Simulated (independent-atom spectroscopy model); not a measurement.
## Ion backscattering of Er₇Te₂Rh₂

Material: Er₇Te₂Rh₂, density 9.394 g/cm³ (from a DFT-relaxed cell). Calculated for a thin film: kinematic factor at the mean atomic weight, Rutherford cross section in the laboratory frame with L'Ecuyer screening, area = atoms × cross section. Energy loss, isotope splitting and nuclear resonances are left out, resolution is ideal, and atoms about as light as the ion give no peak.

Conditions: 3 MeV ⁷Li ions, scattering angle 160°.

```
energy (keV)  assignment  relative intensity  kinematic factor  cross section (b/sr)
        2302          Rh                12.5            0.7673                  2.74
        2423          Te                16.7            0.8077                  3.67
        2549          Er               100.0            0.8497                  6.26
```

**Question.** How do the shares of the listed intensity compare with the atomic fractions?

**Answer.** Er: 77.4 % of the intensity, 63.6 % of the atoms; Te: 12.9 % of the intensity, 18.2 % of the atoms; Rh: 9.7 % of the intensity, 18.2 % of the atoms. The Rutherford cross section grows roughly as Z².
